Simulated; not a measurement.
AlNi3 (Cu3Au type, space group No. 221) at seven volumes, plane-wave PAW PBEsol, scaled uniformly. One row is withheld.

```
V (Å³/atom)  P (GPa)
-----------  -------
9.916          23.72
10.243         14.46
10.569          6.62
10.896         -0.01
11.223         -5.63
11.550        -10.38
11.877             ?
```

**Question.** Fit the shown pressures and predict the withheld one.

**Answer.** Third-order Birch–Murnaghan: P = (3/2)B₀(x^(7/2) − x^(5/2))[1 + (3/4)(B′ − 4)(x − 1)] with x = (V₀/V)^(2/3). Least squares on the six rows gives V₀ = 10.896 Å³/atom, B₀ = 203.2 GPa, B′ = 4.54. At V = 11.877, x = 0.9441 and P = -14.41 GPa. The run itself gave -14.41 GPa.

Space group Pm-3m (Cu3Au type). The cell was relaxed with PBEsol under the symmetry of its start. Spin order of the final state: ferromagnetic, the only order run, not a proven ground state.

Potentials: the earlier of the program's two PAW sets. The files were generated under PBE; for other functionals the program regenerates the frozen cores, and for LDA and PBEsol the local potential too.
